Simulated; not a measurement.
Rb2S (anti-fluorite)

```
CELL_PARAMETERS angstrom
      0.00000     3.83683     3.83683
      3.83683     0.00000     3.83683
      3.83683     3.83683     0.00000
ATOMIC_POSITIONS crystal
  Rb 0.75000 0.75000 0.75000
  Rb 0.25000 0.25000 0.25000
  S  0.00000 0.00000 0.00000
```

The relaxed cell is deformed in two ways at once: its volume V is scaled, and at that volume it is stretched along z (the c axis of the conventional cell) so that c/a changes. Fractional atomic positions are held.

These are PBEsol (plane waves to 420 eV, PAW, scalar-relativistic) values and carry that method's errors. k mesh 8×8×8 (Γ-centred), Fermi-Dirac smearing 0.05 eV. Compression counts positive. Rb2S was relaxed with its symmetry unable to fall.

At one point of the scan the stress tensor (GPa) is:

```
   1.81     0.00     0.00
   0.00     1.81     0.00
   0.00     0.00    -0.72
```

Problem. Which point is it?
A. V/V₀ = 0.947, (c/a)/(c/a)₀ = 1.080
B. V/V₀ = 0.920, (c/a)/(c/a)₀ = 1.040
C. V/V₀ = 0.947, (c/a)/(c/a)₀ = 1.120
D. V/V₀ = 0.973, (c/a)/(c/a)₀ = 1.120

Solution. C, V/V₀ = 0.947, (c/a)/(c/a)₀ = 1.120

(A scan under strain: stresses follow from slopes of the energy per volume, elastic moduli from its curvatures.)
